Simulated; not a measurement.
## TaS2, first-principles data

TaS2:
```yaml
crystal:
  lattice:
    - [3.37077, 0.00000, 0.00000]
    - [-1.68539, 2.91917, 0.00000]
    - [0.00000, 0.00000, 6.01388]
  atoms:
    - { symbol: Ta, position: [0.00000, 0.00000, 0.00000] }
    - { symbol: S, position: [0.66667, 0.33333, 0.74782] }
    - { symbol: S, position: [0.33333, 0.66667, 0.25218] }
```

Space group P-3m1 (No. 164), CdI2 type; conventional cell a = b = 3.3708 Å, c = 6.0139 Å, α = β = 90.00°, γ = 120.00°.

Method: r²SCAN+D4 (plane waves, PAW). Geometry: relaxed at this level of theory. Other levels are named where they apply.

### Cell and energy

```json
{
 "volume_per_atom": "19.73 Å³",
 "density": "6.88 g/cm³",
 "Formation energy from the elements (no fitted shifts)": "-1.20 eV/atom"
}
```

### Electronic structure

```json
{
  "electronic_character": "metallic (no gap)",
  "Density of states at the Fermi level": "0.51 states/eV per atom (mean over ±0.08 eV)",
  "Gap with spin–orbit coupling": "none (metallic)"
}
```

### Mechanics

```json
{
 "Bulk modulus (Birch–Murnaghan fit)": "31.4 GPa",
 "Pressure derivative B′": "12.2",
 "Elastic constants (relaxed ions, GPa)": "C11 = 173, C12 = 38.0, C13 = 9.5, C14 = -4.9, C33 = 39.0, C44 = 12.0",
 "mechanical_stability": "stable (all eigenvalues of C positive)",
 "hill_bulk_and_shear_moduli": "43.8 and 30.4 GPa",
 "Young's modulus": "74.0 GPa",
 "Poisson's ratio": "0.22",
 "debye_temperature_from_the_elastic_constants": "256 K"
}
```

### Phonons

```json
{
 "highest_zone_centre_frequency": "377 cm^-1",
 "zone_centre_stability": "no imaginary mode at Γ"
}
```

### Charges

```json
{
 "bader_charges": "Ta +1.97, S -0.99 e"
}
```

This is a known high-temperature phase of the composition, computed here at zero pressure and temperature. Symmetry was held in the r²SCAN+D4 relaxation. No spin polarisation was allowed. With an odd number of electrons in the cell and no spin polarisation, the count alone makes it a metal. As this level gives no gap, shear constants depend on the k-mesh and smearing (Fermi–Dirac, 0.1 eV here). As this level gives no gap, phonon frequencies hold no LO–TO term and depend on the k-mesh and smearing (Fermi–Dirac, 0.1 eV here). The references are the lowest solids computed at this level, not always the standard phases. Scalar-relativistic: spin–orbit coupling is off unless named, which matters more the heavier the elements.

Potentials: the earlier of the program's two PAW sets. The files were generated under PBE; for other functionals the program regenerates the frozen cores, and for LDA and PBEsol the local potential too.
